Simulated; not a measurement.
MgO (rock salt), relaxed and computed with several functionals (plane waves, PAW).

```json
[
 {"functional": "PBEsol", "a (Å)": "4.214", "gap (eV)": "4.62", "ΔH_f (eV/atom)": "-2.74", "B₀ by P(V) fit (GPa)": "157", "electron conductivity mass (mₑ)": "0.34"},
 {"functional": "PBE", "a (Å)": "4.254", "gap (eV)": "4.46", "ΔH_f (eV/atom)": "-2.67", "B₀ by P(V) fit (GPa)": "149", "electron conductivity mass (mₑ)": "0.34"},
 {"functional": "r²SCAN", "a (Å)": "4.204", "gap (eV)": "5.68", "ΔH_f (eV/atom)": "-2.95", "B₀ by P(V) fit (GPa)": "167", "electron conductivity mass (mₑ)": "0.36"}
]
```

All cells were relaxed under the symmetry of their starts (and spin orders); stability against distortions was not tested throughout.

Potentials: the later of the program's two PAW sets.

The program is a plane-wave DFT code.

Formation energies count from the lowest solids of the elements computed at the same level, not from gases.
